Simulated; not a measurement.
An input:

Input:
```yaml
crystal:
  lattice:
    - [0.0, 2.614885229, 2.614885229]
    - [2.614885229, 0.0, 2.614885229]
    - [2.614885229, 2.614885229, 0.0]
  atoms:
    - { symbol: Mg, position: [0.5, 0.5, 0.5] }
    - { symbol: S, position: [0.0, 0.0, 0.0] }
kpoints:
  mp_grid: { grid: [9, 9, 9] }
  band_path:
    path:
      - [[0.0, 0.0, 0.0], [0.5, 0.0, 0.5], [0.625, 0.25, 0.625]]  # Γ-X-U
      - [[0.375, 0.375, 0.75], [0.0, 0.0, 0.0], [0.5, 0.5, 0.5], [0.5, 0.25, 0.75], [0.5, 0.0, 0.5]]  # K-Γ-L-W-X
      - [VBM, CBM]
    npoints: 18
basis: { xc_grid: 2 }
hamiltonian:
  xc: pbe
  pseudopotentials: { kind: paw }
scf:
  n_extra_bands: 8
  convergence: { dr2_threshold: 0.0000000001 }
  occupations: { method: fixed }
checkpoint: { write: static.run }
output:
  forces: true
  stress: true
  eigenvalues: true
  cutoff_correction: 700 eV
  dos:
    e_range: [-15.0, 12.0]
    de: 0.05
    nscf_kmesh: { grid: [14, 14, 14] }
    projected: { site_lists: { cell: [Mg, S] } }
```

Task: How many symmetry operations and irreducible k-points will the run report?

Result: 48 operations, 35 of 729 k-points.

Task: With a cutoff of 420 eV, how many plane waves at Γ?

Result: 725.

It took about 6 core-seconds (a rough figure) on shared server cores.

Space group Fm-3m (rock salt). Symmetry was held in the PBE relaxation; phonons on a q-mesh show no instability. The volume moved by -28 % from the start of the relaxation, a lower-symmetry tenorite-type cell that relaxed into rock salt.

Potentials: the later of the program's two PAW sets.

The program is a plane-wave DFT code.
